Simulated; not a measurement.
TlRu2S2: settings compared

Run with:

```bash
dft run input.yaml --threads 1 --pin off --max-ram 2560MiB --backend cpu --events-out ev --progress --plain --runs-dir out
```

The input file (plane waves):

```yaml
crystal:
  lattice:
    - [0.0, 3.784081, 0.0]
    - [3.784081, 0.0, 0.0]
    - [1.892041, 1.892041, -6.701915]
  atoms:
    - { symbol: Tl, position: [0.0, 0.0, 0.0] }
    - { symbol: Ru, position: [0.75, 0.25, 0.5] }
    - { symbol: Ru, position: [0.25, 0.75, 0.5] }
    - { symbol: S, position: [0.36, 0.36, 0.28] }
    - { symbol: S, position: [0.64, 0.64, 0.72] }
  symmetry: { tolerance: 0.0003 }
kpoints:
  mp_grid: { grid: [5, 5, 5], shift: [0, 0, 0] }
magnetization:
  spin_polarized: false
scf:
  occupations: { method: cold, width: 0.0278 }
hamiltonian:
  pseudopotentials: { kind: paw }
  xc: r2scan
basis:
  ecutwfc: 500
output:
  forces: true
  stress: true
  eigenvalues: true
```

Origin of the cell: a known structure type with other elements, at an estimated volume, so it need not be a known compound.

Output of this run (shortened):

```
Pseudopotentials: kind: paw
Pseudopotential: Tl, paw, valence charge 13, recommended cutoff 500 eV (meta_gga), Tl.paw
Pseudopotential: Ru, paw, valence charge 16, recommended cutoff 500 eV (meta_gga), Ru.paw
Pseudopotential: S, paw, valence charge 6, recommended cutoff 500 eV (meta_gga), S.paw
Functional definition: r2SCAN
  exchange = r2scan_x(k0 = k0, k1 = k1, a1 = a1)
  correlation = r2scan_c
Crystal: 5 atoms, lattice volume = 95.967 Å³
Basis set: ecut = 500 eV, 2429 PW (Γ), exchange–correlation on 120×120×216 points (64 copies of the dense FFT grid, shifted against one another)
Bands: 35, of which v1, the nominal top of the filled ones, is band 29 counted from 1 (28 counted from 0)
Symmetry: 16 space group operations
[… 11 lines left out …]
Initial density: superposition of atomic densities (neutral atoms: chi_scale 0, normalization atom), corrected by the library's trained network
Functional: x = r2scan, c = r2scan; τ floored in thin density (d = 2e-4 eV/Å³)
SCF iter   1: F=—  HF=-25052.658406 eV  Δρ=1.12e-2  dr2=1.50e-1  dr2_τ=3.81e-2
SCF iter   2: F=—  HF=-25052.677819 eV  S|Δr|=    0.00e0  Δρ=5.47e-3  dr2=1.49e-2  dr2_τ=4.42e-3  defer=30
SCF iter   3: F=—  HF=-25052.678544 eV  S|Δr|=    0.00e0  Δρ=2.76e-3  dr2=4.85e-3  dr2_τ=2.02e-4  defer=12
SCF iter   4: F=—  HF=-25052.679419 eV  S|Δr|=    0.00e0  Δρ=4.81e-4  dr2=2.47e-4  dr2_τ=2.39e-5  defer=12
SCF iter   5: F=—  HF=-25052.679519 eV  S|Δr|=    0.00e0  Δρ=1.26e-4  dr2=1.84e-5  dr2_τ=6.42e-7  defer=12
SCF iter   6: F=—  HF=-25052.679522 eV  S|Δr|=    0.00e0  Δρ=3.35e-5  dr2=1.19e-6  dr2_τ=7.04e-8  defer=12
SCF iter   7: F=-25052.679523 eV  HF=-25052.679523 eV  S|Δr|=    0.00e0  Δρ=7.19e-6  dr2=5.21e-8  dr2_τ=5.33e-9
SCF 1 converged in 7 iterations: F = -25052.679523 eV  dr2 = 5.21e-8
SCF converged after 7 iterations
Stability not checked: this state was not tested for a lower state beside it, because cold or Methfessel-Paxton smearing, or corrected tetrahedra, fill the levels in a way that the test cannot read (fill_not_monotonic; […]
Free energy (F): -25052.679523 eV
Harris-Foulkes:  -25052.679523 eV  (|F-HF|=1.10e-8)
Internal energy: -25052.678623 eV  (E = F + TS)
E sigma→0 (E₀):  -25052.679223 eV
Entropy (-TS):   -0.000900 eV (-0.180 meV/atom)
Fermi energy:    12.990428 eV
--- Per-component energies (eV) ---
  E_band       = -385.110927
  E_kinetic    = 1580.390809
  E_local      = -6065.664910  (includes V_loc(G=0)·N_el)
  E_nonlocal   = 1066.304691
  E_hartree    = 2300.986486
  E_xc         = -770.382041
  E_vxc        = -878.820373  (∫ρ·V_xc dr)
  E_paw        = -18369.427473  (= ΣΔE_a)
  E_vpaw       = -747.621834  (= ΣTr[D̂ρ^β])
  E_aug_tail   = 0.000225  (compensation charges beyond the density's cutoff)
  E_vtau       = 58.335586  (kinetic-family band-sum trace: ∫τ·v_τ [+ j·A + Jᵃ·Aᵃ] dr)
  E_ewald      = -4795.084726
  E_core_change = 0.198316  (= ΣΔE_core)
  E_smearing   = -0.000900  (= −TS)
  Σ components = -25052.679523   (vs F -25052.679523, Δ=0.00e0)
--- Forces (eV/Å), atoms counted from 1 ---
  atom   1  Tl     0.000000    -0.000000     0.000000
  atom   2  Ru    -0.000000     0.000000    -0.000000
  atom   3  Ru     0.000000    -0.000000    -0.000000
  atom   4  S      0.000000     0.000000    -2.697440
  atom   5  S     -0.000000    -0.000000     2.697440
  max |Σ_I F_I| component: 1.08e-18 eV/Å
--- Stress (GPa, compression-positive) ---
        2.292404      -0.000000       0.000001
       -0.000000       2.292404       0.000001
        0.000001       0.000001     -11.563630
  P = ⅓ Tr σ = -2.3263 GPa (-23.263 kbar)
```

The same input was run again with these changes:

1. `hamiltonian.xc` r2scan → rpbe
2. `basis.xc_grid` default → 2; `basis.ecutwfc` 500 → "14.7 Ry"; `scf.occupations.method` cold → fermi_dirac; `scf.occupations.width` 0.0278 → 0.1
3. `kpoints.mp_grid.shift` [0, 0, 0] → [0.5, 0.5, 0.5]
4. `magnetization` { spin_polarized: false } → default; `crystal.atoms[0].spin` default → 2.0; `scf.max_iter` default → 100; typed moments: Tl1 2

| run | end | SCF iterations | P (GPa) | max force component (eV/Å) | moment (μB) | ΔE(σ→0) (meV/atom) |
| --- | --- | --- | --- | --- | --- | --- |
| base | converged | 7 | -2.33 | 2.697 | – | 0 |
| 1 | converged | 7 | 2.63 | 2.331 | – | – |
| 2 | converged | 9 | -8.79 | 3.374 | – | 4874.43 |
| 3 | converged | 8 | -2.32 | 2.898 | – | 4.81 |
| 4 | input refused | 0 | – | – | – | – |

Energies are compared only where functional, datasets, charge and starting cell are the same.

Not properties of the system: run 2 (too coarse or loose: `basis.ecutwfc` = "14.7 Ry").

Caveats of the base run: no moments, though an odd count or open d shells may carry them; no spin-orbit coupling, though heavy elements are present; the k mesh is coarse if the cell is a metal.

Run 1: forces of this functional can be a tenth off on datasets made under PBE.
Run 2: the cutoff lies below the datasets' advice.
Run 3: the k mesh keeps only part of the crystal's symmetry.

The base run ran for 9.5 s on 1 thread of Arm Neoverse V2, on a shared host, peak memory 0.66 GiB, from the program's own first density.
